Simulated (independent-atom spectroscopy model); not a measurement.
# X-ray reflectivity of AlN / Zr / CuO / Ga₂O₃ / Si

Simulated: specular X-ray reflectivity by Parratt recursion with Névot-Croce roughness and Henke factors; no beam divergence or background; θ is the grazing angle of incidence, not 2θ. Photon energy 6930.3 eV; layers from the top.

| layer | density (g/cm³) | thickness (nm) | roughness of its top (nm) |
| --- | --- | --- | --- |
| AlN | 2.84 | 4.79 | 0.47 |
| Zr | 6.41 | 14.8 | 0.62 |
| CuO | 5.74 | 36.4 | 0.72 |
| Ga₂O₃ | 5.86 | 9.63 | 0.22 |
| Si | 2.33 | substrate | 0.75 |

(θ (°), log₁₀ R): (0.070, -0.01), (0.090, -0.01), (0.110, -0.01), (0.130, -0.01), (0.150, -0.01), (0.170, -0.02), (0.190, -0.02), (0.210, -0.02), (0.230, -0.03), (0.250, -0.03), (0.270, -0.04), (0.290, -0.04), (0.310, -0.06), (0.330, -0.07), (0.350, -0.10), (0.370, -0.15), (0.390, -0.37), (0.410, -0.56), (0.430, -0.69), (0.450, -1.16), (0.470, -1.39), (0.490, -1.49), (0.510, -3.29), (0.530, -1.86), (0.550, -2.45), (0.570, -2.74), (0.590, -2.21), (0.610, -2.56), (0.630, -3.47), (0.650, -2.90), (0.670, -2.49), (0.690, -2.57), (0.710, -3.75), (0.730, -2.86), (0.750, -2.42), (0.770, -2.70), (0.790, -3.98), (0.810, -2.69), (0.830, -2.58), (0.850, -3.26), (0.870, -3.19), (0.890, -2.60), (0.910, -2.73), (0.930, -3.39), (0.950, -2.84), (0.970, -2.59), (0.990, -2.84), (1.010, -3.28), (1.030, -2.86), (1.050, -2.76), (1.070, -3.13), (1.090, -3.44), (1.110, -3.02), (1.130, -3.04), (1.150, -3.52), (1.170, -3.45), (1.190, -3.11), (1.210, -3.23), (1.230, -3.71), (1.250, -3.47)

The reflectivity stays below one half from 0.39° on. Away from its ends the grid shows 11 minima deeper than 0.02 in log₁₀ R, and log₁₀ R is -3.5 at 1.25°. Above the critical angle this step would barely resolve the fastest fringes.
